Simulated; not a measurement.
**BRh, a known structure type with other elements, at an estimated volume**

```
Rh B
1.0
     4.08011    0.00000    0.00000
     0.00000    4.06232    0.00000
     1.92850    0.00000    4.42712
Rh B
4 4
Direct
  0.20000 0.85010 0.10060
  0.30000 0.35010 0.39940
  0.80000 0.14990 0.89940
  0.70000 0.64990 0.60060
  0.19700 0.86200 0.60600
  0.30300 0.36200 0.89400
  0.80300 0.13800 0.39400
  0.69700 0.63800 0.10600
```

Single point with PBE, no spin polarisation. Cutoff 420 eV, PAW datasets, 6×6×5 Γ-centred k mesh, fermi-dirac filling (width 0.1 eV).

**Charges.** Bader charges in e: B +0.22, Rh -0.22. In the mean B gives up most and Rh takes most.
**Stress.** The pressure is 42.7 GPa (compression positive), so with the atoms held at these fractions the cell would first expand; the forces are large, so a full relaxation may end otherwise. The principal stresses 32.6, 41.0, 54.5 GPa differ, so its shape would change too.
**At the Fermi level.** It is a metal, with about 4.2 states/eV a cell as the mean within 0.25 eV of the Fermi level, mostly Rh d (69 %) and B p (23 %).
**Formation energy.** 0.22 eV an atom against the elements' usual phases (free molecules for gases, crystals otherwise, with no correction for O₂ or N₂), so at this geometry it isn't bound against them. Relaxing would lower it.

Origin: a known structure type with other elements, at an estimated volume, so it need not be a known compound. Caveats: atoms or cell far from equilibrium.

Time and hardware: the run behind this (8 atoms in its input) took 2.1 min of wall time on one thread (processor not recorded). The program was a development build.
